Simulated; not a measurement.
An input:

Input:
```yaml
crystal:
  lattice:
    - [4.8119005246, 1.9250730449, 0.0]
    - [-4.8119005246, 1.9250730449, 0.0]
    - [-0.1809365965, 0.0, 9.17690309]
  atoms:
    - { symbol: Ti, position: [0.9430781012, 0.0569218988, 0.6411359774] }
    - { symbol: Ti, position: [0.0569218988, 0.9430781012, 0.3588640226] }
    - { symbol: Ti, position: [0.8661058434, 0.1338941566, 0.9554126431] }
    - { symbol: Ti, position: [0.1338941566, 0.8661058434, 0.0445873569] }
    - { symbol: Ti, position: [0.2225438951, 0.7774561049, 0.7384943824] }
    - { symbol: Ti, position: [0.7774561049, 0.2225438951, 0.2615056176] }
    - { symbol: O, position: [0.5861387218, 0.4138612782, 0.3401844276] }
    - { symbol: O, position: [0.4138612782, 0.5861387218, 0.6598155724] }
    - { symbol: O, position: [0.6701993642, 0.3298006358, 0.0539226516] }
    - { symbol: O, position: [0.3298006358, 0.6701993642, 0.9460773484] }
    - { symbol: O, position: [0.8710322308, 0.1289677692, 0.4427007731] }
    - { symbol: O, position: [0.1289677692, 0.8710322308, 0.5572992269] }
    - { symbol: O, position: [0.2442248535, 0.7557751465, 0.2443223608] }
    - { symbol: O, position: [0.7557751465, 0.2442248535, 0.7556776392] }
    - { symbol: O, position: [0.0421319961, 0.9578680039, 0.8473799669] }
    - { symbol: O, position: [0.9578680039, 0.0421319961, 0.1526200331] }
kpoints:
  mp_grid: { grid: [11, 11, 5] }
basis: { xc_grid: 2 }
hamiltonian:
  xc: pbesol
  pseudopotentials: { kind: paw }
scf:
  occupations: { method: gaussian, width: 0.05 }
relax:
  f_tol: 0.002
  max_steps: 60
  cell: { stress_tol: 0.03 }
output: { eigenvalues: true }
```

How many symmetry operations and irreducible k-points will the run report?

4 operations, 168 of 605 k-points.

With a cutoff of 420 eV, how many plane waves at Γ?

3345.

It took roughly 8 core-minutes on shared server cores.

Space group C2/m. The first step of the workflow began from a Materials Project structure, measured or hypothetical; the Crystallography Open Database files this formula in space group No. 12, but the cells were not matched. Whether it is the stable phase at ambient conditions was not checked. The cell was relaxed with PBEsol under the symmetry of its start; its stability against distortions is not shown here. No spin polarisation was allowed.

Potentials: the later of the program's two PAW sets.

The program is a plane-wave DFT code.
